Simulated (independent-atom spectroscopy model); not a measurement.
**X-ray reflectivity of Ti / GaN / HfN / MgF₂ / Si**

Calculated: specular X-ray reflectivity by Parratt recursion with Névot-Croce roughness and Henke factors; no beam divergence or background; θ is the grazing angle of incidence, not 2θ. Photon energy 10000 eV; layers from the top.

```
layer  density (g/cm³)  thickness (nm)  roughness of its top (nm)
   Ti             3.95            16.1                       0.13
  GaN             5.63            7.15                       0.17
  HfN             13.7            27.2                       0.26
 MgF₂             3.08            45.6                       0.24
   Si             2.33       substrate                       0.95
```

| θ (°) | log₁₀ R |
| --- | --- |
| 0.06 | -0.01 |
| 0.07 | -0.02 |
| 0.08 | -0.02 |
| 0.09 | -0.02 |
| 0.1 | -0.02 |
| 0.11 | -0.03 |
| 0.12 | -0.03 |
| 0.13 | -0.03 |
| 0.14 | -0.04 |
| 0.15 | -0.04 |
| 0.16 | -0.05 |
| 0.17 | -0.06 |
| 0.18 | -0.06 |
| 0.19 | -0.07 |
| 0.2 | -0.09 |
| 0.21 | -0.10 |
| 0.22 | -0.13 |
| 0.23 | -0.18 |
| 0.24 | -0.26 |
| 0.25 | -0.44 |
| 0.26 | -0.76 |
| 0.27 | -0.62 |
| 0.28 | -0.35 |
| 0.29 | -0.25 |
| 0.3 | -0.23 |
| 0.31 | -0.26 |
| 0.32 | -0.33 |
| 0.33 | -0.45 |
| 0.34 | -0.62 |
| 0.35 | -0.74 |
| 0.36 | -0.75 |
| 0.37 | -0.74 |
| 0.38 | -0.79 |
| 0.39 | -0.86 |
| 0.4 | -0.94 |
| 0.41 | -1.05 |
| 0.42 | -1.26 |
| 0.43 | -1.62 |
| 0.44 | -2.16 |
| 0.45 | -2.60 |
| 0.46 | -2.46 |
| 0.47 | -2.04 |
| 0.48 | -1.70 |
| 0.49 | -1.50 |
| 0.5 | -1.43 |
| 0.51 | -1.50 |
| 0.52 | -1.68 |
| 0.53 | -1.88 |
| 0.54 | -1.99 |
| 0.55 | -1.99 |
| 0.56 | -1.99 |
| 0.57 | -2.06 |
| 0.58 | -2.20 |
| 0.59 | -2.31 |
| 0.6 | -2.29 |
| 0.61 | -2.25 |
| 0.62 | -2.27 |
| 0.63 | -2.39 |
| 0.64 | -2.51 |
| 0.65 | -2.38 |

The reflectivity stays below one half from 0.32° on. Away from its ends the grid shows 4 minima deeper than 0.02 in log₁₀ R, and log₁₀ R is -2.4 at 0.65°. Above the critical angle this step would barely resolve the fastest fringes.
